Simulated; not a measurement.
Data:

YOF:
```xyz
6
Lattice="1.8689 1.0790 6.1911 -1.8689 1.0790 6.1911 0.0000 -2.1580 6.1911" Properties=species:S:1:pos:R:3 pbc="T T T"
Y      0.0000     0.0000    13.7776
Y      0.0000     0.0000     4.7956
O      0.0000     0.0000    11.5374
O      0.0000     0.0000     7.0357
F      0.0000     0.0000     2.4226
F      0.0000     0.0000    16.1506
```

This is the LDA-relaxed structure.

Problem. All from DFT-LDA with PAW potentials, unless another level is named. Predict the Born charges (a third of the trace).

Solution. Y +3.71, O -2.24, F -1.46 e.

Problem. Give the static dielectric constant ε0 (ions relaxed, cell fixed).

Solution. 12.4 (xx = yy), 11.5 (zz).

Problem. What about the electronic dielectric constant ε∞ (DFPT)?

Solution. 3.59 (xx = yy), 3.34 (zz).

Space group R-3m. The workflow started from a Materials Project entry (that database holds measured and hypothetical structures alike); the Crystallography Open Database files this formula in space group No. 166, but the cells were not matched. Whether it is the stable phase at ambient conditions was not checked. The cell was relaxed with LDA under the symmetry of its start; whether a distortion lowers the energy is not shown. No spin polarisation was allowed. Scalar-relativistic: spin–orbit coupling is off unless named, which matters more the heavier the elements.

Potentials: the earlier of the program's two PAW sets. The files were generated under PBE; for other functionals the program regenerates the frozen cores, and for LDA and PBEsol the local potential too.
